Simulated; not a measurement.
Al₂O₃:
```
Al2O3
1.0
    5.78594     0.00000     0.00000
   -2.89297     5.01077     0.00000
    0.00000     0.00000    26.00000
Al O
2 3
Direct
  0.66667   0.33333   0.50000
  0.33333   0.66667   0.50000
  0.48285   0.00000   0.50000
  0.00000   0.48285   0.50000
  0.51715   0.51715   0.50000
```
Free-standing layer in the xy plane with vacuum along z and no interaction between images.

Relaxed with r²SCAN+D4. Special points in fractions of this cell's reciprocal vectors: Γ (0.000, 0.000, 0.000); M (0.500, 0.000, 0.000); K (0.333, 0.333, 0.000).

Question: List the band energies nearest the valence-band maximum at these points for r²SCAN+D4 in a plane-wave PAW code.

Answer: In eV from the valence-band maximum; about four levels below and three above (degenerate sets whole), none deeper than 8.9 eV; … stands for higher levels left out; points with the same levels are listed once.

```tsv
k	below	above
Γ	-1.48 -1.48 -1.21 -1.21 0.00	4.29 …
M	-1.68 -1.30 -1.22 -0.56	5.63 …
K	-1.88 -1.88 -1.23 -0.94 -0.94	…
```

Space group P-62m. The layer was typed in or built on a layer type; whether it exists free-standing was not checked. It is flat by the symmetry kept. The cell was relaxed with r²SCAN+D4 under the symmetry of its start; its stability against distortions is not shown here.

Potentials: the later of the program's two PAW sets.
